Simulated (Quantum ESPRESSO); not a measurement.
```
SrBrF
1.0
    4.22393     0.00000     0.00000
    0.00000     4.22393     0.00000
    0.00000     0.00000     7.38159
Sr Br F
2 2 2
Cartesian
  0.00000   2.11196   6.01673
  2.11196   0.00000   1.36486
  2.11196   0.00000   4.83028
  0.00000   2.11196   2.55131
  2.11196   2.11196   0.00000
  0.00000   0.00000   0.00000
```
The cell was made here from a computed Materials Project entry: Br3 and its equivalents moved by 0.04 Å along (0.00, 0.00, 1.00), space group kept. The parent is SrBrF in P4/nmm; whether this form has been observed was not checked. Stability against distortions was not tested.

A lattice sum over point charges, one formal value an element (Sr +2, Br -1, F -1), with no Sternheimer factor, costs far less than a self-consistent run. Taken along the main axis of each site's self-consistent tensor, it gives:

```
site             V along that axis, point charges (a.u.)
---------------  ---------------------------------------
Sr (atoms 1, 2)                                    0.001
Br (atoms 3, 4)                                   -0.006
```

### Question
How do the values of the PAW reconstruction of the field gradient on a scalar-relativistic PBE ground state (a modified build of Quantum ESPRESSO, JTH datasets) compare?

### Answer
| site | Vzz, PAW (a.u.) | PAW over point charges |
|---|---|---|
| Sr | 0.278 | – |
| Br | -0.364 | 64 |
  Cores are frozen. Against all-electron runs on small test molecules, this scheme's |Vzz| missed by −5 % on Br. Sr had no test against all-electron runs.
